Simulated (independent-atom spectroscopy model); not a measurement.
# LuMn₂Ge₂: electron backscattering and penetration

Material: LuMn₂Ge₂, density 8.161 g/cm³ (from a DFT-relaxed cell). Monte Carlo simulation with 6000 electron tracks, free-atom Dirac elastic cross sections and the Joy-Luo stopping power; no straggling, secondaries or channelling.

Beam tilt 0° from the normal.

| beam (keV) | backscatter coefficient | mean exit energy / beam energy | depth holding 99 % of tracks (nm) | median deposition depth (nm) | radius holding 90 % of exits (nm) |
| --- | --- | --- | --- | --- | --- |
| 2 | 0.36 | 0.71 | 37 | 11 | 17 |
| 3 | 0.35 | 0.71 | 65 | 19 | 31 |
| 20 | 0.38 | 0.72 | 1200 | 350 | 630 |

Run: 0.84 s of CPU time on 1 thread of Intel(R) Xeon(R) Processor @ 2.60GHz (shared host), peak memory 0.87 GiB.
